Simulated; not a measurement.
**Which arrangement of a defect in α-quartz SiO2 is lowest?**

Calculated with an electronic-structure code (density functional theory, PAW, plane waves); no spin–orbit coupling unless a column names it. Supercell Si24O48Be, charge 0, a = 9.902 Å, b = 9.902 Å, c = 10.886 Å, α = 90.00°, β = 90.00°, γ = 120.00°, the single k point (¼, ¼, ¼) without its symmetry partners. All starts hold the same atoms, so total energies compare directly. Each was relaxed with PBEsol in a fixed cell; other functionals are single points on PBEsol atoms.

Starts (places in fractions of the cell):
- start 1: Be started in the widest void at (0.500, 0.674, 0.583)
- start 2: Be started on an O site and O started in the widest void, 2.28 Å apart on the ideal sites at (0.427, 0.294, 0.440; 0.500, 0.174, 0.583)
- start 3: an added Be started as a split pair with a Si atom at (0.265, 0.265, 0.500)
- start 4: an added Be started as a split pair with an O atom at (0.427, 0.294, 0.440)
- start 5: Be started at a second open point at (0.502, 0.668, 0.570)
- start 6: Be started midway between two neighbours at (0.279, 0.346, 0.530)
- start 7: Be started on a Si site and Si started in the widest void, 3.62 Å apart on the ideal sites at (0.265, 0.265, 0.500; 0.153, 0.543, 0.398)

Q: Which start is likely to end lowest, and by about how much?

A: PBEsol: start 3, by 0.41 eV over the next; r²SCAN: start 3, by 0.22 eV over the next; HSE06: start 3, by 0.21 eV over the next.

```tsv
start	PBEsol energy above the lowest (eV)	r²SCAN energy above the lowest (eV)	HSE06 energy above the lowest (eV)	moment (μB; PBEsol, HSE06)	nearest atoms at the end (Å)
start 1	0.41	0.22	0.21	0 (no spin)	O 1.46, O 1.71, Si 2.19, O 2.58
start 2	0.49	0.34	0.30	0 (no spin)	O 1.47, O 1.77, O 1.90, Si 2.15
start 3	0.00	0.00	0.00	0 (no spin)	O 1.49, O 1.63, O 1.68, O 1.94
start 4	0.46	0.32	0.28	0 (no spin)	O 1.48, O 1.84, O 1.86, Si 2.24
start 5	0.43	0.24	0.22	0 (no spin)	O 1.46, O 1.72, Si 2.19, O 2.62
start 6	0.49	0.33	0.30	0 (no spin)	O 1.47, O 1.77, O 1.92, Si 2.15
start 7	1.48	1.65	1.60	0 (no spin)	O 1.48, O 1.50, O 1.67, O 2.36
```

The functionals agree on the lowest. By HSE06 the Boltzmann weight of the second against the lowest is about 0.09 at 1000 K, before site counts and vibrations. In start 1, start 2, start 4, start 5, start 6, start 7 an atom moved over 1.2 Å, so the end is another structure than the start's name says. Two or more spare electrons ran without spin, so states with unpaired spins weren't tried; where they sit decides much of these differences.

Nearest atoms count from the first placed atom, else from the first vacant site. Each end is a point of small forces, not tested as a minimum, and a lower structure may exist that no start reached.

Run times: 21 timed runs behind this (inputs of 73 atoms) took 8.4 to 98 s of wall time each (median 39 s), on one NVIDIA H100 GPU, with 2 threads of AMD EPYC 7R13. Of these: r2SCAN single point (7 runs), 8.4 to 20 s each; HSE06 single point (7 runs), 28 to 48 s each; PBEsol relaxation (5 runs), 42 to 98 s each. Launch command of the longest: `dft run in.yaml --threads 2 --pin off --max-ram 19000MiB --runs-dir r --events-out ev --progress --plain --backend cuda --devices 0, --max-vram 18GiB`. The times give a sense of scale, and aren't a controlled comparison. The hosts were shared, and the program was a development build.
